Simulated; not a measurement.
# Ti started on an In site in bixbyite In2O3, 80 atoms, charge +1

Computed with DFT, PBEsol, PAW, plane waves.

Command:

```sh
dft run in.yaml --threads 4 --pin off --max-ram 42750MiB --runs-dir r --events-out ev --progress --plain --backend cuda --devices 0, --max-vram 37GiB
```

The input less its lattice and atoms (starting moments on atoms near the defect: 2 μB in all):

```yaml
crystal:
  symmetry: { detect: false }
kpoints:
  mp_grid: { grid: [1, 1, 1], shift: [0.25, 0.25, 0.25] }
hamiltonian:
  xc: pbesol
total_charge: 1
magnetization:
  spin_polarized: true
scf:
  occupations: { method: fermi_dirac, width: 0.01 }
relax:
  f_tol: 0.03
  max_steps: 80
  escape_saddle: false
  adjacent_minimum: "off"
output:
  forces: true
  eigenvalues: true
  populations: true
  charged_corrections: { epsilon: 9 }
  write_density: true
  write_potential: true
  elf: true
  volumetric_format: npy
```

Start:

```xyz
80
Lattice="10.1614 0.0000 0.0000 0.0000 10.1614 0.0000 0.0000 0.0000 10.1614" Properties=species:S:1:pos:R:3 pbc="T T T"
In    2.5517    2.5581    2.5329
In    4.6921    0.0035    2.5598
In    0.3480   10.1272    7.5869
In    2.5281    4.7360    0.0192
In    7.5955    0.3193    0.0181
In    0.0062    2.5615    4.7495
In    0.0176    7.6191    0.3468
In    0.3259    5.0949    2.5188
In    2.5092    0.3221    5.0733
In    5.0832    2.5158    0.3204
In    7.6253    5.4490   10.1418
In    2.5410    9.8236   10.1184
In    5.0981    2.5658    5.4677
In    5.4580   10.1447    7.6142
In    9.8475   10.1237    2.5192
In    7.6020    2.5611    2.5384
In    7.6212    4.7434    5.0780
In    2.5540    5.4131    5.0699
In    0.0503    7.6010    5.3914
In    0.0343    2.5710    9.7930
In    2.5285    7.6201    2.5115
In    5.0504    7.6082    4.7177
In    2.5387    2.5336    7.6359
In    4.7414    5.1022    7.6234
In    7.6294    7.6085    7.5756
In    2.5576    7.6420    7.6572
In    7.6173    7.6084    2.5241
In    7.6163    2.5199    7.6002
In    9.8293    5.0625    7.6083
In    7.6226    9.8419    5.0820
In    5.0655    7.6094    9.8008
O     3.9747    1.5870    3.8850
O     6.1846    3.5028    3.9029
O     1.1382    1.5859    6.3043
O     3.8513    3.9567    1.5322
O     3.8799    6.1445    3.5548
O     6.2749    1.1219    1.5575
O     1.5257    3.8773    3.9738
O     3.4874    3.8898    6.1979
O     1.5914    6.2861    1.1161
O     1.1010    3.5039    1.2196
O     1.2200    1.0943    3.5401
O     3.5129    1.1737    1.1196
O     6.2421    6.6459    1.2106
O     3.9392    8.5854    1.1958
O     8.5895    9.0200    1.1284
O     6.6306    3.8924    1.1049
O     8.9873    1.1232    8.6112
O     6.6399    1.1699    6.2016
O     8.5950    1.2019    3.9972
O     3.9220    1.0984    6.6448
O     9.0352    3.5372    6.2714
O     9.0383    1.5936    1.2075
O     8.9792    3.9778    3.4778
O     8.9785    6.2195    1.5714
O     1.1236    8.6171    8.9933
O     1.2146    6.1780    6.6674
O     1.2111    3.9377    8.6110
O     1.1129    6.6576    3.8696
O     6.2886    9.0621    3.5694
O     1.2049    9.0643    1.5616
O     3.5307    8.9816    3.9540
O     1.5859    8.9897    6.2280
O     3.5015    6.2892    9.0694
O     3.9481    3.5027    8.9504
O     6.1846    1.5722    8.9304
O     1.5972    1.2212    9.0442
O     9.0751    6.5936    8.9532
O     9.0071    9.0239    6.6405
O     6.6487    8.9627    9.0599
O     6.1558    8.5721    6.2785
O     3.9869    6.6346    6.2649
O     9.0477    8.6059    3.8670
O     6.3023    6.2237    8.6076
O     6.2678    3.9955    6.6770
O     3.9542    9.0396    8.5662
O     8.5946    6.2533    6.2031
O     6.6592    6.2826    3.9807
O     8.5922    3.8618    9.0812
Ti    5.4250    5.0698    2.5283
```

Steps:

```
 step  energy less the first (eV)  largest force component (eV/Å)
start                       0.000                           2.292
    1                      -2.129                           0.507
    2                      -2.338                           0.401
    3                      -2.414                           0.330
    4                      -2.428                           0.010
```

End:

```
In O Ti
1.0
    10.16144    0.00000    0.00000
     0.00000   10.16144    0.00000
     0.00000    0.00000   10.16144
In O Ti
31 48 1
Cartesian
  2.5591 2.5438 2.5559
  4.7569 10.1613 2.5408
  0.3502 10.1610 7.6213
  2.5485 4.7499 10.1601
  7.6312 0.3432 10.1587
  10.1612 2.5324 4.7434
  10.1614 7.6285 0.3384
  0.3535 5.0806 2.5410
  2.5487 0.3347 5.0831
  5.1089 2.5460 0.3534
  7.6249 5.3920 0.0085
  2.5492 9.8256 10.1594
  5.0713 2.5627 5.4084
  5.4212 10.1611 7.6215
  9.8200 10.1612 2.5406
  7.6255 2.5635 2.5278
  7.6248 4.7681 5.0731
  2.5491 5.4113 5.0825
  0.0144 7.6226 5.4246
  0.0141 2.5387 9.8174
  2.5595 7.6171 2.5249
  5.1090 7.6150 4.7278
  2.5444 2.5351 7.6332
  4.7458 5.0801 7.6218
  7.6292 7.6297 7.6386
  2.5444 7.6254 7.6094
  7.6253 7.5977 2.5528
  7.6293 2.5309 7.6040
  9.8196 5.0807 7.6212
  7.6315 9.8181 5.0841
  5.0714 7.5975 9.8345
  3.9828 1.5604 3.8846
  6.0496 3.6809 3.7533
  1.1220 1.5689 6.2824
  3.9910 4.0678 1.6761
  3.9929 6.0936 3.4060
  6.2943 1.1357 1.5795
  1.5732 3.8803 3.9629
  3.5128 3.8829 6.2205
  1.5733 6.2804 1.1186
  1.1710 3.5173 1.2010
  1.2066 1.1154 3.5157
  3.5317 1.2311 1.1259
  6.0504 6.4789 1.3282
  3.9824 8.6005 1.1963
  8.5754 8.9485 1.1274
  6.6080 3.9307 1.1757
  8.9683 1.1138 8.5907
  6.6379 1.2149 6.1690
  8.5754 1.2126 3.9523
  3.8857 1.1259 6.6490
  9.0366 3.5230 6.2685
  9.0546 1.5790 1.1974
  8.9473 3.9691 3.5153
  8.9476 6.1929 1.5661
  1.1219 8.5913 8.9607
  1.2014 6.1958 6.6446
  1.2014 3.9646 8.5979
  1.1730 6.6440 3.8805
  6.2943 9.0238 3.5021
  1.2064 9.0458 1.5657
  3.5320 8.9296 3.9550
  1.5789 8.9616 6.1926
  3.5129 6.2776 9.0211
  3.9691 3.5253 9.0120
  6.2076 1.5702 8.9576
  1.5792 1.1991 9.0514
  9.0377 6.6382 8.9736
  8.9678 9.0467 6.6518
  6.6385 8.9455 9.0739
  6.2068 8.5902 6.2856
  3.9702 6.6357 6.2310
  9.0548 8.5826 3.8833
  6.2813 6.1889 8.6404
  6.2805 3.9720 6.6029
  3.8856 9.0352 8.5937
  8.5877 6.2946 6.1961
  6.6078 6.2284 3.9047
  8.5884 3.8669 9.0454
  5.3884 5.0801 2.5409
```

The calculation finished and met its thresholds.

Time: 21 s of wall time on one NVIDIA H100 with 4 processor threads, on a host shared with other runs; peak host memory 1.7 GiB.

Problem. How much energy did the relaxation gain, and which atom moved most?

Solution. 2.43 eV in 4 steps, from a start with small random displacements; atom 44 (O) moved 0.28 Å, the median atom 0.04 Å (drift of the whole cell removed).

The moment started at 2 μB and ended at 0.0 μB; no other spin state is shown. The program warned that the state may not be the lowest. The one k point has no symmetry partners, which can distort the end along one axis.
